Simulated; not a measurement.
AlCo3:
```
AlCo3
1.0
    3.58586     0.00000     0.00000
    0.00000     3.58586     0.00000
    0.00000     0.00000     3.58586
Al Co
1 3
Direct
  0.00000   0.00000   0.00000
  0.50000   0.50000   0.00000
  0.00000   0.50000   0.50000
  0.50000   0.00000   0.50000
```
The run is spin-polarised; directions of the spins, atom by atom: 0 ↑ ↑ ↑.

Relaxed with r²SCAN. Special points in fractions of this cell's reciprocal vectors: Γ (0.000, 0.000, 0.000); X (0.000, 0.500, 0.000); M (0.500, 0.500, 0.000); R (0.500, 0.500, 0.500).

List the band energies nearest the Fermi level at these points for plane-wave PAW r²SCAN.

In eV from the Fermi level; about four levels below and three above (degenerate sets whole), none deeper than 8.9 eV; … stands for higher levels left out; points with the same levels are listed once.

```
k                                  below                above
---  -----------------------------------  -------------------
Γ ↑              -1.77 -0.94 -0.94 -0.94       0.23 0.23 0.23
X ↑              -2.35 -2.13 -2.13 -0.94  5.12 5.12 5.15 5.15
M ↑              -1.78 -1.27 -0.11 -0.11       7.81 7.81 7.95
R ↑              -1.35 -1.35 -1.35 -0.97               3.12 …
Γ ↓        -3.13 -3.13 -1.08 -1.08 -1.08       0.25 0.25 0.25
X ↓              -1.61 -0.88 -0.88 -0.16       0.51 0.55 0.80
M ↓        -1.86 -1.86 -0.57 -0.55 -0.44  0.21 0.37 0.48 0.48
R ↓  -1.27 -1.27 -1.27 -1.20 -0.71 -0.71       0.45 0.45 0.45
```

Space group Pm-3m (Cu3Au type). The workflow started from a Materials Project entry (that database holds measured and hypothetical structures alike); the Crystallography Open Database copy checked does not list it. Its standing as an ambient phase is unchecked. The cell was relaxed with r²SCAN under the symmetry of its start; whether a distortion lowers the energy is not shown. The final state is ferromagnetic, chosen from 4 collinear starts compared on coarse meshes (ties went to the first, and starts can fall back to one state), not a proven ground state. Other orbital occupations within this spin state were not tried.

Potentials: the later of the program's two PAW sets.
